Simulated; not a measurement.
CaS (rock salt, Fm-3m) at seven volumes, DFT-PBE with PAW potentials, scaled uniformly. One row is withheld.

| V (Å³/atom) | P (GPa) | gap on the k-mesh (eV) |
|---|---|---|
| 21.199 | 6.52 | 2.15 |
| 21.898 | 4.00 | 2.23 |
| 22.597 | 1.84 | 2.31 |
| 23.296 | -0.01 | 2.38 |
| 23.995 | ? | ? |
| 24.694 | -2.95 | 2.50 |
| 25.393 | -4.11 | 2.54 |

Task: Fit the shown pressures and predict the withheld one.

Result: P = (3/2)B₀(x^(7/2) − x^(5/2))[1 + (3/4)(B′ − 4)(x − 1)] with x = (V₀/V)^(2/3). Least squares on the six rows gives V₀ = 23.293 Å³/atom, B₀ = 56.9 GPa, B′ = 4.14. At V = 23.995, x = 0.9804 and P = -1.59 GPa. The run itself gave -1.59 GPa.

Task: Do the same for the gap.

Result: A parabola in y = ln(V/V₀) gives E_g = 2.38 + (2.2)y + (-3)y² eV; at y = 0.0297 that is 2.44 eV. The run gave 2.44 eV.

The cell was relaxed with PBE under the symmetry of its start; phonons on a q-mesh show no instability.

Potentials: the later of the program's two PAW sets.
